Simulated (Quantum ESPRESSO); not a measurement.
**Electric field gradients in CaSnF₆**

```
CaSnF6
1.0
    0.00000     4.21892     4.21892
    4.21892     0.00000     4.21892
    4.21892     4.21892     0.00000
Ca Sn F
1 1 6
Direct
  0.00000   0.00000   0.00000
  0.50000   0.50000   0.50000
  0.73394   0.73394   0.26606
  0.26606   0.26606   0.73394
  0.26606   0.73394   0.73394
  0.73394   0.26606   0.26606
  0.73394   0.26606   0.73394
  0.26606   0.73394   0.26606
```
The cell comes from the Materials Project (a computed structure). It is CaSnF6 in Fm-3m; whether this form has been observed was not checked. Stability against distortions was not tested. Forces on the atoms reach 0.20 eV/Å at this level.

Computed: field gradients by a PBE PAW density (pw.x of a modified build of Quantum ESPRESSO, JTH datasets) with the all-electron reconstruction of Petrilli and co-workers, 22.5 Ha, k-mesh 5×5×5 through Γ.

```json
[
 {"site": "Ca (atom 1)", "site symmetry": "m-3m", "Vzz (10²¹ V/m²)": "0", "η_Q": "–", "∣C_Q∣ (MHz)": "0 (⁴³Ca)"},
 {"site": "Sn (atom 2)", "site symmetry": "m-3m", "Vzz (10²¹ V/m²)": "0", "η_Q": "–", "∣C_Q∣ (MHz)": "–"},
 {"site": "F (atoms 3, 4, 5, 6, 7, 8)", "site symmetry": "4mm", "Vzz (10²¹ V/m²)": "12.88", "η_Q": "0.00", "∣C_Q∣ (MHz)": "–"}
]
```

Quadrupole moments taken as inputs (sizes, barn, from the tables of PySCF and pymatgen): ⁴³Ca 0.0408.

Principal values are ordered |Vxx| ≤ |Vyy| ≤ |Vzz|, η = (Vxx − Vyy)/Vzz, and C_Q = eQVzz/h is given by its size. Cores are frozen. Against all-electron runs on small test molecules, this scheme's |Vzz| missed by −6 to +4 % (−29 % in KF) on F.
